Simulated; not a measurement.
Mo2CO2:
```yaml
crystal:
  lattice:
    - [2.91055, 0.00000, 0.00000]
    - [-1.45528, 2.52061, 0.00000]
    - [0.00000, 0.00000, 37.00000]
  atoms:
    - { symbol: O, position: [0.33333, 0.66667, 0.43092] }
    - { symbol: Mo, position: [0.66667, 0.33333, 0.46283] }
    - { symbol: C, position: [0.00000, 0.00000, 0.50049] }
    - { symbol: Mo, position: [0.33333, 0.66667, 0.53635] }
    - { symbol: O, position: [0.00000, 0.00000, 0.56908] }
```
Free-standing layer in the xy plane with vacuum along z and no interaction between images.

Relaxed with PBE.

### Question
All from PBE (plane waves, PAW), unless another level is named. Give the highest zone-centre frequency.

### Answer
724 cm⁻¹.

### Question
Next, the dynamical stability at Γ?

### Answer
no clearly imaginary mode.

Space group P3m1 (M2XT2 MXene (mixed sites)-type). The layer was typed in or built on a layer type; whether it exists free-standing was not checked. Symmetry was held in the PBE relaxation. The run is not spin-polarised. No Hubbard U is applied. As this level gives no gap, phonon frequencies hold no LO–TO term and depend on the k-mesh and smearing (Fermi–Dirac, 0.1 eV here).

Potentials: the later of the program's two PAW sets.
